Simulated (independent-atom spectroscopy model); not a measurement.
Simulated: specular X-ray reflectivity by Parratt recursion with Névot-Croce roughness and Henke factors; no beam divergence or background; θ is the grazing angle of incidence, not 2θ. Photon energy 10000 eV (λ = 1.2398 Å).

Q: A film of Ru lies on Si (density 2.33 g/cm³, roughness 0.9 nm). What thickness, density and surface roughness give this curve?

```csv
θ (°),log₁₀ R
0.09,-0.01
0.13,-0.02
0.17,-0.02
0.21,-0.03
0.25,-0.04
0.29,-0.06
0.33,-0.10
0.37,-0.28
0.41,-1.28
0.45,-0.88
0.49,-1.52
0.53,-1.86
0.57,-1.50
0.61,-1.83
0.65,-2.63
0.69,-2.18
0.73,-2.09
0.77,-2.46
0.81,-3.00
0.85,-2.65
0.89,-2.58
0.93,-2.87
0.97,-3.28
1.01,-3.10
1.05,-3.00
1.09,-3.19
1.13,-3.52
1.17,-3.50
1.21,-3.40
1.25,-3.50
1.29,-3.74
1.33,-3.83
1.37,-3.77
1.41,-3.81
1.45,-3.97
1.49,-4.09
1.53,-4.10
1.57,-4.12
1.61,-4.22
1.65,-4.34
```

A: The curve was made with thickness 19.7 nm, density 11.18 g/cm³ and roughness 0.37 nm. In a fit the fringe spacing fixes the thickness, the fringe contrast, and the critical angle where the film's is the higher one, the density, and the decay at high angle the roughness. Three successive clear minima on this grid, from 0.97° to 1.33°, give λ/(2Δsin θ) ≈ 20 nm without a refraction correction.
